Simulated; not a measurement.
Given:

TiSiB:
```
TiSiB
1.0
    1.63758    -6.57619     0.00000
    1.63758     6.57619     0.00000
    0.00000     0.00000     3.05083
Si B Ti
2 2 2
Cartesian
  1.63758  -2.64939   0.76271
  1.63758   2.64939   2.28812
  1.63758   0.41908   2.28812
  1.63758  -0.41908   0.76271
  1.63758   5.34736   2.28812
  1.63758  -5.34736   0.76271
```

This is the PBEsol-relaxed structure.

**Question.** All from plane-wave PAW PBEsol, unless another level is named. Predict the highest zone-centre frequency.

**Answer.** 874 cm^-1.

**Question.** Next, the bulk modulus (Birch–Murnaghan fit)?

**Answer.** 193 GPa.

Space group Cmcm. The start of the workflow was typed in or built on a structure type; neither database checked (COD, Materials Project) lists it. Whether it is the stable phase at ambient conditions was not checked. Symmetry was held in the PBEsol relaxation; its stability against distortions is not shown here. The run is not spin-polarised. As this level gives no gap, phonon frequencies hold no LO–TO term and depend on the k-mesh and smearing (Fermi–Dirac, 0.1 eV here).

Potentials: the earlier of the program's two PAW sets. The files were generated under PBE; for other functionals the program regenerates the frozen cores, and for LDA and PBEsol the local potential too.
